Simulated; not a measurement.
Input:

AgI:
```xyz
4
Lattice="4.6506 0.0000 0.0000 -2.3253 4.0276 0.0000 0.0000 0.0000 7.5973" Properties=species:S:1:pos:R:3 pbc="T T T"
I      0.0000     2.6851     0.0194
I      2.3253     1.3425     3.8180
Ag     0.0000     2.6851     4.7669
Ag     2.3253     1.3425     0.9683
```

This is the r²SCAN-relaxed structure. Tensor components refer to the Cartesian frame of this cell.

### Question
All from the unnamed program at the r²SCAN level (PAW), unless another level is named. Estimate the Debye temperature from the elastic constants.

### Answer
97.1 K.

### Question
Give the piezoelectric stress constants (proper, relaxed ions, C/m²).

### Answer
e15 = e24 = -0.11, e31 = e32 = -0.13, e33 = 0.23.

Space group P6_3mc (wurtzite). The r²SCAN relaxation kept the symmetry of its start; of distortions, only those at the zone centre were tested. No spin polarisation was allowed. Spin–orbit coupling is left out wherever it is not named.

Potentials: the later of the program's two PAW sets.
